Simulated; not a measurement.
Consider the following.

ZnCdS$_{2}$:
```yaml
crystal:
  lattice:
    - [3.93411, 0.00000, 0.00000]
    - [-1.96706, 3.40704, 0.00000]
    - [0.00000, 0.00000, 6.52299]
  atoms:
    - { symbol: Zn, position: [0.00000, 0.00000, 0.99925] }
    - { symbol: Cd, position: [0.33333, 0.66667, 0.50697] }
    - { symbol: S, position: [0.33333, 0.66667, 0.89173] }
    - { symbol: S, position: [0.00000, 0.00000, 0.35404] }
```

This is the PBEsol-relaxed structure.

Problem. All from DFT-PBEsol with PAW potentials, unless another level is named. Predict the Born charges (a third of the trace).

Solution. Zn +2.03, Cd +2.04, S -2.04 to -2.03 e.

Problem. Predict the electronic dielectric constant ε∞ (DFPT).

Solution. 6.10 (xx = yy), 6.36 (zz).

Problem. Give the static dielectric constant ε0 (ions relaxed, cell fixed).

Solution. 9.31 (xx = yy), 9.52 (zz).

Space group P3m1. The workflow started from a Materials Project entry (that database holds measured and hypothetical structures alike); the Crystallography Open Database copy checked does not list it. Whether it is the stable phase at ambient conditions was not checked. Symmetry was held in the PBEsol relaxation; of distortions, only those at the zone centre were tested. Spin–orbit coupling is left out wherever it is not named.

Potentials: the later of the program's two PAW sets.
